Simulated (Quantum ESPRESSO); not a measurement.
Field gradients of Cs(BH)3 from PBE PAW (JTH datasets; density from pw.x of a modified build of Quantum ESPRESSO, gradients reconstructed from it by a script), 30 Ha, k-mesh 4×4×4 through Γ:

```
CsB3H3
1.0
    0.00000     4.86478     4.86478
    4.86478     0.00000     4.86478
    4.86478     4.86478     0.00000
Cs B H
2 6 6
Direct
  0.25000   0.25000   0.25000
  0.75000   0.75000   0.75000
  0.87837   0.12163   0.87837
  0.12163   0.87837   0.12163
  0.87837   0.12163   0.12163
  0.12163   0.87837   0.87837
  0.87837   0.87837   0.12163
  0.12163   0.12163   0.87837
  0.74992   0.74992   0.25008
  0.25008   0.25008   0.74992
  0.25008   0.74992   0.74992
  0.74992   0.25008   0.25008
  0.74992   0.25008   0.74992
  0.25008   0.74992   0.25008
```
The cell was made here from a computed Materials Project entry: B3 and its equivalents moved by 0.04 Å along (0.00, 1.00, 0.00), space group kept. The parent is Cs(BH)3 in Fm-3m; whether this form has been observed was not checked. Stability against distortions was not tested.

Vzz is the sum of three terms, each taken along its main axis: the smooth valence density, the ions (nucleus and frozen core) with the augmentation charges of all other spheres, and the all-electron minus smooth density in the atom's own sphere. The split hangs on the datasets.  Cores are frozen. Against all-electron runs on small test molecules, this scheme's |Vzz| missed by +19 % on B, −3 to +1 % on H.

```tsv
site	smooth valence density	ions and other spheres	own sphere	Vzz (a.u.)
B (atoms 3, 4, 5, 6, 7, 8)	-0.354	0.348	…	…
H (atoms 9, 10, 11, 12, 13, 14)	-0.324	0.482	…	…
```

Question: What belongs in the gaps?

Answer: 
- B (atoms 3, 4, 5, 6, 7, 8), own sphere: -0.033
- B (atoms 3, 4, 5, 6, 7, 8), Vzz (a.u.): -0.040
- H (atoms 9, 10, 11, 12, 13, 14), own sphere: -0.001
- H (atoms 9, 10, 11, 12, 13, 14), Vzz (a.u.): 0.158
